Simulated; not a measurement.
One crystal and one scan (frozen-phonon scan) at two levels, PBE (plane waves to 420 eV, PAW, scalar-relativistic) and r2SCAN (plane waves to 500 eV, PAW, scalar-relativistic), each from its own relaxed cell and on its own mesh. The cell shown is that of PBE.

LaAlO₃ (cubic perovskite)

```xyz
10
Lattice="7.6248 0.0000 0.0000 3.8124 3.8124 0.0000 3.8124 0.0000 3.8124" Properties=species:S:1:pos:R:3 pbc="T T T"
La     0.0000     0.0000     0.0000
La     3.8124     0.0000     0.0000
Al     9.5310     1.9062     1.9062
Al     5.7186     1.9062     1.9062
O      7.6248     1.9062     1.9062
O      3.8124     1.9062     1.9062
O      1.9062     1.9062     0.0000
O      5.7186     1.9062     0.0000
O      1.9062     0.0000     1.9062
O      5.7186     0.0000     1.9062
```

A phonon eigenvector at R = (0.5, 0.5, 0.5) is frozen into this cell: atom i moves by Q times the vector below, so Q is the largest atomic displacement, in Å. The cell is held. It is one choice among 3 degenerate patterns. (q is in reciprocal vectors of the primitive cell; the cell shown is doubled to hold the pattern.)

```
atom      x       y       z
----  -----  ------  ------
O7    0.000   1.000   0.000
O8    0.000  -1.000   0.000
O9    0.000   0.000  -1.000
O10   0.000   0.000   1.000
```

Atoms not listed stay in place.

LaAlO3 is run without spin polarisation. LaAlO3 was relaxed with its symmetry unable to fall. This is a high-temperature form of LaAlO3. Both scans cover Q from -0.440 to 0.440 Å.

ΔE (meV/cell), each from the undisplaced structure of its own level:

| Q (Å) | PBE | r2SCAN |
|---|---|---|
| -0.440 | 218.0 | 404.7 |
| -0.367 | 34.3 | 156.3 |
| -0.293 | -44.1 | 29.9 |
| -0.220 | -56.0 | -16.2 |
| -0.147 | -35.6 | withheld |
| -0.073 | -10.6 | -6.4 |
| 0.000 | 0.0 | 0.0 |
| 0.073 | -10.6 | -6.4 |
| 0.147 | -35.6 | withheld |
| 0.220 | -56.0 | -16.2 |
| 0.293 | -44.1 | 29.9 |
| 0.367 | 34.3 | 156.3 |
| 0.440 | 218.0 | 404.7 |

Q: Estimate the r2SCAN value at -0.147 from the PBE value there and the ratio of the two levels in the two nearest given rows on that side of the minimum.

A: At -0.073 and 0.073 the ratio r2SCAN/PBE averages 0.604, which gives 0.604 × -35.6 = -21.5 meV/cell. The calculation gives -18.5 meV/cell, -48.0 % against PBE.

(A displaced cell: forces are minus the slopes of the energy, force constants its curvatures, and phonons follow from these.)
